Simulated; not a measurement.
SnH:
```
SnH
1.0
    4.64775     0.00000     0.00000
   -2.32387     4.02507     0.00000
    0.00000     0.00000    35.00000
Sn H
2 2
Direct
  0.33333   0.66667   0.48815
  0.66667   0.33333   0.51185
  0.33333   0.66667   0.43897
  0.66667   0.33333   0.56103
```
The layer is periodic in x and y and isolated along z.

Relaxed with r²SCAN+D4. Special points in fractions of this cell's reciprocal vectors: Γ (0.000, 0.000, 0.000); M (0.500, 0.000, 0.000); K (0.333, 0.333, 0.000).

List the band energies nearest the valence-band maximum at these points for the unnamed program at the r²SCAN+D4 level (PAW).

In eV from the valence-band maximum; about four levels below and three above (degenerate sets whole), none deeper than 8.9 eV; points with the same levels are listed once.

```tsv
k	below	above
Γ	-5.59 -2.37 0.00 0.00	0.85 3.70 3.70
M	-6.89 -3.23 -2.65 -1.32	1.87 3.84 4.47
K	-7.53 -7.53 -2.84 -2.84 -2.65	4.32 4.33 4.33
```

Space group P-3m1 (capped honeycomb (chair)-type). The layer was typed in or built on a layer type; whether it exists free-standing was not checked. The r²SCAN+D4 relaxation kept the symmetry of its start; its stability against distortions is not shown here. Scalar-relativistic: spin–orbit coupling is off unless named, which matters more the heavier the elements.

Potentials: the later of the program's two PAW sets.
